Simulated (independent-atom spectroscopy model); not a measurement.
**X-ray reflectivity of Si₃N₄ / ZnSe / V / Al₂O₃**

Calculated: specular X-ray reflectivity by Parratt recursion with Névot-Croce roughness and Henke factors; no beam divergence or background; θ is the grazing angle of incidence, not 2θ. Photon energy 8047.8 eV; layers from the top.

```
layer  density (g/cm³)  thickness (nm)  roughness of its top (nm)
Si₃N₄             2.85            8.43                       0.14
 ZnSe             5.26            2.92                       0.14
    V             5.41            24.6                       0.38
Al₂O₃             3.95       substrate                       0.35
```

(θ (°), log₁₀ R): (0.080, 0.00), (0.110, -0.01), (0.140, -0.01), (0.170, -0.01), (0.200, -0.02), (0.230, -0.03), (0.260, -0.05), (0.290, -0.12), (0.320, -0.47), (0.350, -1.93), (0.380, -2.71), (0.410, -1.79), (0.440, -1.73), (0.470, -2.01), (0.500, -1.87), (0.530, -1.80), (0.560, -2.06), (0.590, -2.37), (0.620, -2.32), (0.650, -2.40), (0.680, -2.84), (0.710, -3.36), (0.740, -3.13), (0.770, -3.33), (0.800, -4.41), (0.830, -3.64), (0.860, -3.37), (0.890, -3.67), (0.920, -3.79), (0.950, -3.34), (0.980, -3.26), (1.010, -3.50), (1.040, -3.61), (1.070, -3.37), (1.100, -3.32), (1.130, -3.55), (1.160, -3.80), (1.190, -3.68), (1.220, -3.65), (1.250, -3.95), (1.280, -4.62), (1.310, -4.53), (1.340, -4.47), (1.370, -5.23), (1.400, -4.84), (1.430, -4.22), (1.460, -4.15), (1.490, -4.29), (1.520, -4.16), (1.550, -3.93), (1.580, -3.90), (1.610, -4.08), (1.640, -4.25), (1.670, -4.18), (1.700, -4.18), (1.730, -4.44), (1.760, -5.00), (1.790, -5.16), (1.820, -5.10), (1.850, -5.76)

The reflectivity stays below one half from 0.32° on. Away from its ends the grid shows 13 minima deeper than 0.02 in log₁₀ R, and log₁₀ R is -5.8 at 1.85°.
